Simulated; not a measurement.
BC5:
```yaml
crystal:
  lattice:
    - [2.53754, 0.00000, 0.00000]
    - [-1.26877, 2.19758, 0.00000]
    - [0.00000, 0.00000, 6.36332]
  atoms:
    - { symbol: B, position: [0.00000, 0.00000, 0.00361] }
    - { symbol: C, position: [0.33333, 0.66667, 0.11120] }
    - { symbol: C, position: [0.33333, 0.66667, 0.34639] }
    - { symbol: C, position: [0.66667, 0.33333, 0.42881] }
    - { symbol: C, position: [0.66667, 0.33333, 0.67191] }
    - { symbol: C, position: [0.00000, 0.00000, 0.75038] }
```

Relaxed with PBEsol. Special points in fractions of this cell's reciprocal vectors: Γ (0.000, 0.000, 0.000); M (0.500, 0.000, 0.000); K (0.333, 0.333, 0.000); A (0.000, 0.000, 0.500); L (0.500, 0.000, 0.500); H (0.333, 0.333, 0.500).

Task: List the band energies nearest the Fermi level at these points for PBEsol in a plane-wave PAW code.

Result: In eV from the Fermi level; about four levels below and three above (degenerate sets whole), none deeper than 8.9 eV; points with the same levels are listed once.

| k | below | above |
|---|---|---|
| Γ | -1.68 -1.68 -0.40 -0.40 | 0.95 2.59 2.59 |
| M | -3.91 -3.13 -2.83 -0.71 | 5.43 5.91 7.89 |
| K | -6.38 -3.86 -3.30 -2.38 | 6.74 7.18 7.90 |
| A | -1.74 -1.74 -0.19 -0.19 | 2.24 2.24 7.72 7.72 |
| L | -4.95 -3.54 -1.42 -0.29 | 5.85 7.10 8.57 |
| H | -5.26 -4.91 -4.90 -3.41 | 8.89 9.10 9.50 |

Space group P3m1. The start of the workflow was typed in or built on a structure type; the Crystallography Open Database copy checked does not list it. Its standing as an ambient phase is unchecked. The PBEsol relaxation kept the symmetry of its start; of distortions, only those at the zone centre were tested. Its formation energy is positive at this level, so the cell may be metastable or incomplete.

Potentials: the earlier of the program's two PAW sets. The files were generated under PBE; for other functionals the program regenerates the frozen cores, and for LDA and PBEsol the local potential too.
